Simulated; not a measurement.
**Question.** Monolayer Al2O3 (P-62m in the vacuum cell, 5 atoms; Al with 3 neighbours (trigonal planar), O with 2 neighbours (linear)) is relaxed with r²SCAN+D4 in a plane-wave PAW code. What in-plane lattice and thickness result?

**Answer.** a = 5.786 Å; 0.00 Å between the outermost nuclei.

Band gap: 4.29 eV (direct). Valence-band maximum: at Γ. Conduction-band minimum: at Γ. Ionisation potential (Kohn–Sham): 6.02 eV. Electron affinity (Kohn–Sham): 1.73 eV. Electron effective mass, in the valley at Γ: 0.73 mₑ. Hole effective mass, in the valley at Γ: 1.3 mₑ. HSE06 gap on the r²SCAN+D4 cell: 5.13 eV. HSE06 ionisation potential: 6.85 eV.

The layer was typed in or built on a layer type; whether it exists free-standing was not checked. It is flat by the symmetry kept. The cell was relaxed with r²SCAN+D4 under the symmetry of its start; its stability against distortions is not shown here.

Potentials: the later of the program's two PAW sets.
